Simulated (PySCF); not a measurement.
A molecule has these computed properties:

```
Quantity                                                                                             Value
----------------------------------------------------------------------------------------------  ----------
orbital gap (PBE/def2-TZVP, PySCF; gas phase, geometry PBE0-D3(BJ)/def2-SVP)                       5.14 eV
highest occupied level (PBE/def2-TZVP, PySCF; gas phase, geometry PBE0-D3(BJ)/def2-SVP)           -6.58 eV
highest occupied level (M06-2X/def2-TZVP, PySCF; gas phase, geometry PBE0-D3(BJ)/def2-SVP)        -9.11 eV
dipole moment (M06-2X/def2-TZVP, PySCF; gas phase, geometry PBE0-D3(BJ)/def2-SVP)                   3.86 D
mean static polarisability (PBE/def2-TZVP, PySCF; gas phase, geometry PBE0-D3(BJ)/def2-SVP)     70.9 bohr³
orbital gap (M06-2X/def2-TZVP, PySCF; gas phase, geometry PBE0-D3(BJ)/def2-SVP)                    8.83 eV
mean static polarisability (M06-2X/def2-TZVP, PySCF; gas phase, geometry PBE0-D3(BJ)/def2-SVP)  66.5 bohr³
dipole moment (PBE/def2-TZVP, PySCF; gas phase, geometry PBE0-D3(BJ)/def2-SVP)                      3.62 D
```

Question: To which candidate do these values belong?
A) CH6ClInO (SMILES CO.[Cl][InH2])
B) H2Al2Cl4 (SMILES [Cl][AlH][Cl].[Cl][AlH][Cl])
C) CH5Cl2InO (SMILES CO.[Cl][InH][Cl])
D) BrCl2FSi (SMILES F[Si](Cl)(Cl)Br)

Answer: A, CH6ClInO (SMILES CO.[Cl][InH2]). The others differ: CH5Cl2InO (SMILES CO.[Cl][InH][Cl]) has mean static polarisability 81.1 bohr³ (PBE/def2-TZVP, PySCF) and mean static polarisability 75.7 bohr³ (M06-2X/def2-TZVP, PySCF); BrCl2FSi (SMILES F[Si](Cl)(Cl)Br) has dipole moment 0.69 D (PBE/def2-TZVP, PySCF; gas phase, geometry ωB97X-D3(BJ)/def2-SVP) and dipole moment 0.76 D (M06-2X/def2-TZVP, PySCF; gas phase, geometry ωB97X-D3(BJ)/def2-SVP); H2Al2Cl4 (SMILES [Cl][AlH][Cl].[Cl][AlH][Cl]) has dipole moment 0.00 D (PBE/def2-TZVP, PySCF; gas phase, geometry B3LYP-D3(BJ)/def2-SVP) and mean static polarisability 99.6 bohr³ (PBE/def2-TZVP, PySCF; gas phase, geometry B3LYP-D3(BJ)/def2-SVP).
